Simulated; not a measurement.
CsCdF3:
```
CELL_PARAMETERS angstrom
      4.46156     0.00000     0.00000
      0.00000     4.46156     0.00000
      0.00000     0.00000     4.46156
ATOMIC_POSITIONS crystal
  Cs 0.00000 0.00000 0.00000
  Cd 0.50000 0.50000 0.50000
  F  0.00000 0.50000 0.50000
  F  0.50000 0.00000 0.50000
  F  0.50000 0.50000 0.00000
```

Relaxed with PBEsol. Special points in fractions of this cell's reciprocal vectors: Γ (0.000, 0.000, 0.000); X (0.000, 0.500, 0.000); M (0.500, 0.500, 0.000); R (0.500, 0.500, 0.500).

**Question.** List the band energies nearest the valence-band maximum at these points for the unnamed program at the PBEsol with spin–orbit coupling level (PAW).

**Answer.** In eV from the valence-band maximum; about four levels below and three above (degenerate sets whole), none deeper than 8.9 eV; points with the same levels are listed once.

| k | below | above |
|---|---|---|
| Γ | -1.11 -1.11 -1.11 -1.11 | 3.22 3.22 7.37 7.37 7.37 7.37 |
| X | -1.27 -1.27 -1.16 -1.16 | 5.71 5.71 7.42 7.42 |
| M | -1.17 -1.17 0.00 0.00 | 6.42 6.42 8.91 8.91 |
| R | 0.00 0.00 0.00 0.00 | 6.95 6.95 7.08 7.08 7.08 7.08 |

Space group Pm-3m (cubic perovskite). The workflow started from a Materials Project entry (that database holds measured and hypothetical structures alike); the Crystallography Open Database copy checked does not list it. Whether it is the stable phase at ambient conditions was not checked. Symmetry was held in the PBEsol relaxation; whether a distortion lowers the energy is not shown.

Potentials: the later of the program's two PAW sets.
